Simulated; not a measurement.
LaAl₃As₂H₆O₁₄: do the settings matter for the field gradients?

Cell: a COD entry, ions relaxed with PBE at fixed cell.

```cif
data_LaAl3As2H6O14
_symmetry_space_group_name_H-M 'R-3m:H'
_symmetry_Int_Tables_number 166
_cell_length_a 7.0316
_cell_length_b 7.0316
_cell_length_c 16.5151
_cell_angle_alpha 90.000
_cell_angle_beta 90.000
_cell_angle_gamma 120.000
loop_
_atom_site_label
_atom_site_type_symbol
_atom_site_symmetry_multiplicity
_atom_site_Wyckoff_symbol
_atom_site_fract_x
_atom_site_fract_y
_atom_site_fract_z
La La 3 a 0.0000 0.0000 0.0000
Al Al 9 d 0.8333 0.6667 0.1667
H H 18 h 0.8684 0.1316 0.4511
As As 6 c 0.0000 0.0000 0.3165
O13 O 6 c 0.0000 0.0000 0.5818
O15 O 18 h 0.8693 0.1307 0.2795
O21 O 18 h 0.7904 0.2096 0.4705
```

One atom of each set is listed; the run and its k-mesh use a cell of 26 atoms with edges of 6.84, 6.84, 6.84 Å.

Reference run. All values are calculated (DFT, PBE, plane waves and PAW, scalar-relativistic, 420 eV cutoff, Γ-centred 4×4×4 k-points, Fermi–Dirac smearing 0.02 eV), not measured.

Q: The input is changed as follows: `scf.occupations.method`: fermi_dirac → gaussian; `scf.occupations.width`: 0.02 → 0.2; `kpoints.mp_grid.grid`: [4, 4, 4] → [2, 2, 2]; `scf.occupations.width`: 0.2 → not typed; `scf.occupations.method`: gaussian → tetrahedron_uncorrected. What happens to V_zz (10²¹ V/m²) and η?

A: 

```tsv
site	V_zz reference	η reference	V_zz changed	η changed
La	0.17	0.00	0.22	0.00
Al	0.95	0.10	0.95	0.10
H	2.77	0.06	2.77	0.06
As	-4.14	0.00	-4.12	0.00
O13	13.01	0.00	13.01	0.00
O15	12.73	0.47	12.72	0.46
O21	8.92	0.69	8.92	0.68
```

The largest change of V_zz is on La, from 0.17 to 0.22. In per cent, |V_zz| changes by 0 on Al, 0 on H, -1 on As, 0 on O (all sites that start above 0.5). New warnings: band table not solved further. In the changed run the k-mesh is coarser than the standard one, so its values aren't converged ones.

On the reference run: At this cell the PBE pressure is 5 GPa, so with PBE the cell would grow if it were relaxed. Without spin–orbit coupling (the program notes it for La) the gradients can shift by some per cent, and by up to a factor of two, as the program warns. The entry's hydrogen positions were far off; the other atoms hardly move on relaxation.

Timing: of two timed runs behind this (inputs of 26 atoms), the shorter took 9.8 s of wall time and the longer 1.8 min, on one thread of Arm Neoverse V2. Launch command: `dft run input.yaml --threads 1 --pin off --max-ram 2560MiB --backend cpu --events-out ev --progress --plain --runs-dir out`. The hosts were shared, and the program was a development build.
